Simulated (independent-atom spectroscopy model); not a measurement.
X-ray fluorescence of HoClO

Material: HoClO, density 7.183 g/cm³ (from a cell in the Crystallography Open Database). Calculated with the Sherman equation for a thick sample under monochromatic light: primary fluorescence only, ideal detector. Only a fixed set of main lines is modelled (Kα, Kβ; from Sc Lℓ, Lη, Lα, Lβ1-4,6,15, Lγ1-3; from Gd Mα and Mβ, which are rough), and Siegbahn partners within 80 eV are merged at their weighted mean. Lines under 1 keV or 0.3 % are left out.

Input settings:

```yaml
task: "xrf"
elements: ["Ho", "Cl", "O"]
counts: [1, 1, 1]
density: 7.183   # g/cm^3
photon_energy: 30.0   # keV
incidence_angle: 45   # deg
take_off_angle: 45   # deg
```

Conditions: 30 keV photons, incidence 45°, take-off 45° from the surface.

```csv
energy (keV),assignment,relative intensity,depth (μm)
1.348,"Ho Mα1,2",1.6,0.66
2.622,"Cl Kα1,2",0.49,0.61
5.943,Ho Lℓ,3.2,3.8
6.716,"Ho Lα1,2",100.0,5.1
6.790,Ho Lη,1.8,5.2
7.471,Ho Lβ4,24.2,6.5
7.526,Ho Lβ1,85.9,6.6
7.635,Ho Lβ6,1.4,6.9
7.653,Ho Lβ3,35.3,6.9
7.910,"Ho Lβ2,15",24.9,7.5
8.757,Ho Lγ1,9.7,4.3
9.072,"Ho Lγ2,3",7.6,3.5
```

The depth is the 1/e sampling depth of each line in this geometry.

Task: How do the shares of the listed intensity compare with the atomic fractions?

Result: Ho: 99.8 % of the intensity, 33.3 % of the atoms; Cl: 0.2 % of the intensity, 33.3 % of the atoms. Excitation, fluorescence yield and absorption in the matrix differ from line to line. No peak is listed for O (not excited, outside the range or under the cut).
